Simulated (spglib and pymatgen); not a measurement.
## Ba(ZnAs)$_{2}$ structure problem

Ba(ZnAs)$_{2}$: tetragonal, a = 4.1076 Å, b = 4.1076 Å, c = 13.6220 Å, α = 90.00°, β = 90.00°, γ = 90.00°.

Task: Give the spacings of the planes (100) and (103) and the angle between them.

Result: d(100) = 4.108 Å, d(103) = 3.046 Å, angle between normals 42.1°; both lie in the zone [0 -1 0].

Task: Compute d for (312) and (1 2 -1) and their interplanar angle.

Result: d(312) = 1.276 Å, d(1 2 -1) = 1.820 Å, angle between normals 48.4°; both lie in the zone [-1 1 1].

Task: Compute d for (2 2 -1) and (211) and their interplanar angle.

Result: d(2 2 -1) = 1.444 Å, d(211) = 1.820 Å, angle between normals 23.0°; both lie in the zone [3 -4 -2].

Coordinates from mp-570198 of the Materials Project (computed, not measured). Analysis: spglib and pymatgen, 0.01 Å.
